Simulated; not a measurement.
## RbPbCl₃: clamped-ion strain scan

Method: DFT PBE+D3(BJ), scalar-relativistic, plane waves, PAW. The runs took a 420 eV cutoff, a Γ-centred 6×6×6 mesh and Gaussian smearing (0.05 eV). Spin–orbit coupling is left out, which matters for the heavy elements here. No spin polarisation. Energies are free energies at this smearing, counted from the undisturbed cell; pressure is positive in compression.

The starting cell (relaxed at this level; it needn't be the usual structure):

```yaml
crystal:
  lattice:
    - [5.64099, 0.00000, 0.00000]
    - [0.00000, 5.64099, 0.00000]
    - [0.00000, 0.00000, 5.64099]
  atoms:
    - { symbol: Rb, position: [0.50000, 0.50000, 0.50000] }
    - { symbol: Pb, position: [0.00000, 0.00000, 0.00000] }
    - { symbol: Cl, position: [0.50000, 0.00000, 0.00000] }
    - { symbol: Cl, position: [0.00000, 0.50000, 0.00000] }
    - { symbol: Cl, position: [0.00000, 0.00000, 0.50000] }
```

The cell is strained by ε times the Voigt pattern (1, 0, 0, 0, 0, 0) (xx, yy, zz, yz, xz, xy; engineering shear) with fractional coordinates fixed.

```tsv
ε	ΔE (meV/atom)	stress summed along the pattern (GPa, tension positive)	pressure (GPa)	gap on the mesh (eV)
-0.1500	274.5	-21.61	8.2	0.08
-0.1125	131.5	-12.91	5.0	0.81
-0.0750	50.1	-6.85	2.7	1.36
0.0000	0.0	-0.03	0.0	2.05
0.0375	7.6	1.71	-0.7	2.01
0.1125	52.9	3.37	-1.6	1.94
0.1500	82.6	3.66	-1.8	1.90
```

Symmetry holds off the tilts and polar distortions that many cubic perovskites undergo.

Cost: 7 runs of about 3 core-minutes in all, on Intel Xeon Processor @ 2.50GHz (Skylake/Cascade Lake) (shared hosts).